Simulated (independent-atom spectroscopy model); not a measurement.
Calculated for a thin film: kinematic factor at the mean atomic weight, Rutherford cross section in the laboratory frame with L'Ecuyer screening, area = atoms × cross section. Energy loss, isotope splitting and nuclear resonances are left out, resolution is ideal, and atoms about as light as the ion give no peak. Conditions: 1.5 MeV ⁴He ions, scattering angle 150°.

Question: Which composition gives this spectrum?

| energy (keV) | relative intensity |
| --- | --- |
| 806 | 3.7 |
| 1185 | 100.0 |
| 1352 | 47.4 |

In this model the signal per atom, relative to the largest, is 0.0387 for the peak at 806, 0.235 for the peak at 1185, 1.00 for the peak at 1352.

A. NdMg₂Cu₉
B. NdMgCu₄
C. Nd₂Mg₃Cu₁₀
D. Nd₂MgCu₂

Answer: A. Assignments: 806 Mg, 1185 Cu, 1352 Nd. Intensity over signal per atom gives Mg 3.7/0.0387 ≈ 95, Cu 100.0/0.235 ≈ 430, Nd 47.4/1.00 ≈ 47, in the ratio 2 : 9 : 1.
